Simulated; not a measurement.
With DFT-LDA with PAW potentials, ZrO2 in the tetragonal phase (P4_2/nmc; Zr on 2a, O on 4d) relaxes to a = 3.558 Å, c = 5.113 Å. Its formation energy from the elements is -3606 meV/atom, with no fitted shifts.

It is gapped at this level: 3.99 eV (indirect). The valence maximum lies at A and the conduction minimum at Γ. The electron mass is 0.55, 0.55, 2.1 mₑ (principal values).

The bulk modulus is 203 GPa.

This is a known high-temperature phase of the composition, computed here at zero pressure and temperature. The LDA relaxation kept the symmetry of its start; its stability against distortions is not shown here. No spin polarisation was allowed. The references are the lowest solids computed at this level, not always the standard phases (solids in place of the gases). Spin–orbit coupling is left out wherever it is not named.

Potentials: the earlier of the program's two PAW sets. The files were generated under PBE; for other functionals the program regenerates the frozen cores, and for LDA and PBEsol the local potential too.
